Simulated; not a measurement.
An input for a plane-wave PAW code:

```yaml
crystal:
  lattice:
    - [0.0, 3.3281499633, 3.3281499633]
    - [3.3281499633, 0.0, 3.3281499633]
    - [3.3281499633, 3.3281499633, 0.0]
  atoms:
    - { symbol: Pa, position: [0.25, 0.25, 0.25], spin: 0.05 }
    - { symbol: Pa, position: [0.75, 0.75, 0.75], spin: 0.05 }
    - { symbol: Ge, position: [0.0, 0.0, 0.0] }
basis:
  ecutwfc: 420
  ecutrho_ratio: 4
kpoints:
  mp_grid: { grid: [8, 8, 8] }
hamiltonian:
  xc: lda
scf:
  occupations: { method: gaussian, width: 0.05 }
output:
  forces: true
  stress: true
  eigenvalues: true
  populations: true
magnetization:
  spin_polarized: true
```

The structure was built from a prototype; whether the compound forms in it isn't claimed.

Task: What will the run give?

Result: Pressure -2.0 GPa, gap on the mesh zero (metallic), no spin moment left (LDA, scalar-relativistic).

Output, machine lines left out:

```
band count auto-derived: 38 (N_el = 40.0; filled up to band 20; 25 by the electrons, moments and atoms)
Pseudopotentials: kind: paw
Pseudopotential: Pa, paw, valence charge 13, recommended cutoff 420 eV (normal), Pa.paw
Pseudopotential: Ge, paw, valence charge 14, recommended cutoff 420 eV (normal), Ge.paw
Crystal: 3 atoms, lattice volume = 73.729 Å³
Basis set: ecut = 420 eV, 1459 PW (Γ)
Bands: 38, of which v1, the nominal top of the filled ones, is band 20 counted from 1 (19 counted from 0)
Symmetry: 48 space group operations
Space group: Fm-3m (ITA 225), of the structure as read, at distance tolerance 4.2e-5 Å
Magnetic group: BNS 225.116 (UNI 1618), of the structure as read, at distance tolerance 4.2e-5 Å
k-points: 29 of 512
Initial density: superposition of atomic densities (chi_scale 0.1, normalization cell)
Starting moments: Σ|m| = 0.1 μB on 2 of 3 sites
Initial wavefunctions: pseudopotential atomic-orbital guess
Functional: x = slater, c = lda
```

```
SCF iter   1: F=—  HF=-30773.778321 eV  |F-HF|=—  |Δ(HF+E_count)|=         —  Δρ=6.18e-2 (↑6.18e-2 ↓3.10e-2)  dr2=2.09e0  dr2_m=1.31e0  M=0.568 μB ∫|m|=0.575 μB  β_m=0.30  ethr=3.10e-3  ⟨swp⟩=5.8  Hψ=8760  notcnv=0  defer=12
Mixer restart at iter 1: flushing history
SCF iter   2: F=—  HF=-30773.348349 eV  |F-HF|=—  |Δ(HF+E_count)|=   4.30e-1  Δρ=4.45e-2 (↑4.45e-2 ↓2.22e-2)  dr2=1.18e0  dr2_m=6.64e-1  M=0.514 μB ∫|m|=0.520 μB  β_m=0.65  ethr=3.10e-3  ⟨swp⟩=2.0  Hψ=3161  notcnv=0  defer=527
SCF iter   3: F=—  HF=-30772.777490 eV  |F-HF|=—  |Δ(HF+E_count)|=   5.71e-1  Δρ=3.24e-3 (↑2.34e-3 ↓3.24e-3)  dr2=2.70e-2  dr2_m=1.49e-3  M=0.248 μB ∫|m|=0.251 μB  β_m=0.82  ethr=2.96e-3  ⟨swp⟩=2.2  Hψ=3356  notcnv=0  defer=527
SCF iter   4: F=—  HF=-30772.811802 eV  |F-HF|=—  |Δ(HF+E_count)|=   3.43e-2  Δρ=2.63e-3 (↑1.35e-3 ↓2.63e-3)  dr2=1.32e-2  dr2_m=8.56e-4  M=0.128 μB ∫|m|=0.130 μB  β_m=0.91  ethr=6.76e-5  ⟨swp⟩=3.1  Hψ=4249  notcnv=0  defer=535
SCF iter   5: F=—  HF=-30772.837543 eV  |F-HF|=—  |Δ(HF+E_count)|=   2.57e-2  Δρ=1.13e-3 (↑8.82e-4 ↓1.13e-3)  dr2=4.12e-3  dr2_m=5.21e-5  M=0.053 μB ∫|m|=0.054 μB  β_m=0.96  ethr=3.31e-5  ⟨swp⟩=2.0  Hψ=3860  notcnv=0  defer=535
SCF iter   6: F=—  HF=-30772.841389 eV  |F-HF|=—  |Δ(HF+E_count)|=   3.85e-3  Δρ=6.17e-4 (↑5.41e-4 ↓6.17e-4)  dr2=6.24e-4  dr2_m=1.74e-5  M=0.012 μB ∫|m|=0.012 μB  β_m=0.76  ethr=1.03e-5  ⟨swp⟩=2.0  Hψ=3873  notcnv=0  defer=535
SCF iter   7: F=—  HF=-30772.840195 eV  |F-HF|=—  |Δ(HF+E_count)|=   1.19e-3  Δρ=1.98e-4 (↑1.98e-4 ↓9.34e-5)  dr2=3.65e-5  dr2_m=5.22e-6  M=0.001 μB ∫|m|=0.002 μB  β_m=0.88  ethr=1.56e-6  ⟨swp⟩=2.0  Hψ=3268  notcnv=0  defer=535
SCF iter   8: F=—  HF=-30772.840340 eV  |F-HF|=—  |Δ(HF+E_count)|=   1.45e-4  Δρ=3.47e-5 (↑3.31e-5 ↓3.47e-5)  dr2=3.32e-6  dr2_m=8.92e-8  M=0.002 μB ∫|m|=0.002 μB  β_m=0.94  ethr=9.13e-8  ⟨swp⟩=2.0  Hψ=3406  notcnv=0  defer=535
SCF iter   9: F=—  HF=-30772.840352 eV  |F-HF|=—  |Δ(HF+E_count)|=   1.17e-5  Δρ=1.99e-5 (↑1.99e-5 ↓8.94e-6)  dr2=4.26e-7  dr2_m=7.67e-8  M=0.001 μB ∫|m|=0.001 μB  β_m=0.97  ethr=8.30e-9  ⟨swp⟩=2.0  Hψ=3392  notcnv=0  defer=535
SCF iter  10: F=—  HF=-30772.840353 eV  |F-HF|=—  |Δ(HF+E_count)|=   1.22e-6  Δρ=4.69e-6 (↑4.69e-6 ↓3.19e-6)  dr2=1.21e-8  dr2_m=8.52e-9  M=0.000 μB ∫|m|=0.000 μB  β_m=0.98  ethr=1.07e-9  ⟨swp⟩=2.0  Hψ=3410  notcnv=0  defer=535
SCF iter  11: F=-30772.840353 eV  HF=-30772.840353 eV  |F-HF|=7.10e-9  |Δ(HF+E_count)|=   2.76e-8  Δρ=2.04e-6 (↑2.04e-6 ↓1.27e-6)  dr2=9.41e-9  dr2_m=2.86e-10  M=0.000 μB ∫|m|=0.000 μB  β_m=0.99  ethr=3.03e-11  ⟨swp⟩=7.8  Hψ=10298  notcnv=0
SCF iter  12: F=-30772.840353 eV  HF=-30772.840353 eV  |F-HF|=2.95e-10  |Δ(HF+E_count)|=   1.21e-9  Δρ=5.10e-7 (↑5.10e-7 ↓2.44e-7)  dr2=4.07e-10  dr2_m=3.66e-11  M=0.000 μB ∫|m|=0.000 μB  ethr=2.35e-11  ⟨swp⟩=1.1  Hψ=4711  notcnv=0
```

```
SCF 1 converged in 12 iterations: F = -30772.840353 eV  dr2 = 4.07e-10
SCF converged after 12 iterations
Magnetization: 0.0000 μB (20.0000 up, 20.0000 down)
Absolute magnetization: 0.0000 μB (∫|ρ↑−ρ↓|, with the PAW one-centre terms)
Per-site moments (μB) at R_I (Å): [(0.00001, 1.18893), (0.00001, 1.18893), (0.00000, 1.18893)]
Free energy (F): -30772.840353 eV
E sigma→0 (E₀):  -30772.835862 eV
Entropy (-TS):   -0.008982 eV (-2.994 meV/atom)
Fermi energy:    16.124055 eV
--- Forces (eV/Å), atoms counted from 1 ---
  atom   1  Pa     0.00000000     0.00000000     0.00000000
  atom   2  Pa     0.00000000     0.00000000     0.00000000
  atom   3  Ge     0.00000000     0.00000000     0.00000000
--- Stress (GPa, compression-positive) ---
       -1.985942       0.000000       0.000000
        0.000000      -1.985942       0.000000
        0.000000       0.000000      -1.985942
  P = ⅓ Tr σ = -1.9859 GPa (-19.859 kbar)
--- Löwdin populations: 3 sites ---
  site symbol       q [e]    m [muB]
     0     Pa     13.1597     0.0000
     1     Pa     13.1597     0.0000
     2     Ge     13.6105     0.0000
```

Total energies depend on the potentials used, so only differences within one code and one set of settings carry meaning.

These numbers lack spin–orbit coupling. The starting moments died out; a magnetic state reached from other starts isn't excluded.

Timing: of two timed runs behind this (inputs of 3 atoms), the shorter took 9.3 s of wall time and the longer 20 s, on 4 threads (processor not recorded). For example: LDA single point, 9.3 s. The program was a development build.
